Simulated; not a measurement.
Zr2CF2:
```
CELL_PARAMETERS angstrom
      3.30314     0.00000     0.00000
     -1.65157     2.86061     0.00000
      0.00000     0.00000    37.00000
ATOMIC_POSITIONS crystal
  F  0.33333 0.66667 0.43071
  Zr 0.66667 0.33333 0.46673
  C  0.00000 0.00000 0.50000
  Zr 0.33333 0.66667 0.53327
  F  0.66667 0.33333 0.56929
```
Free-standing layer in the xy plane with vacuum along z and no interaction between images.

Relaxed with PBE. Special points in fractions of this cell's reciprocal vectors: Γ (0.000, 0.000, 0.000); M (0.500, 0.000, 0.000); K (0.333, 0.333, 0.000).

Task: List the band energies nearest the Fermi level at these points for PBE with spin–orbit coupling (plane waves, PAW).

Result: In eV from the Fermi level; about four levels below and three above (degenerate sets whole), none deeper than 8.9 eV; points with the same levels are listed once.

```
k                    below                above
-  -----------------------  -------------------
Γ  -3.14 -3.14 -3.14 -3.14  0.07 0.07 0.11 0.11
M  -3.10 -3.10 -2.18 -2.18  2.17 2.17 3.01 3.01
K  -4.12 -4.12 -3.43 -3.43  0.34 0.34 1.10 1.10
```

Space group P-3m1 (M2XT2 MXene (fcc sites)-type). The layer was typed in or built on a layer type; whether it exists free-standing was not checked. The PBE relaxation kept the symmetry of its start; whether a distortion lowers the energy is not shown. The run is not spin-polarised.

Potentials: the later of the program's two PAW sets.
